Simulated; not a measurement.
Bi (A7 (α-As type), R-3m) at seven volumes, LDA in a plane-wave PAW code, shape and atoms relaxed at each. One row is withheld.

```
V (Å³/atom)  P (GPa)
-----------  -------
30.498          5.28
31.503             ?
32.509          1.41
33.514          0.00
34.519         -1.13
35.525         -2.00
36.530         -2.65
```

### Question
Fit the shown pressures and predict the withheld one.

### Answer
P = (3/2)B₀(x^(7/2) − x^(5/2))[1 + (3/4)(B′ − 4)(x − 1)] with x = (V₀/V)^(2/3). Least squares on the six rows gives V₀ = 33.512 Å³/atom, B₀ = 41.3 GPa, B′ = 6.59. At V = 31.503, x = 1.0421 and P = 3.13 GPa. The run itself gave 3.15 GPa.

The LDA relaxation kept the symmetry of its start; of distortions, only those at the zone centre were tested. Scalar-relativistic: spin–orbit coupling is off unless named, which matters more the heavier the elements.

Potentials: the earlier of the program's two PAW sets. The files were generated under PBE; for other functionals the program regenerates the frozen cores, and for LDA and PBEsol the local potential too.
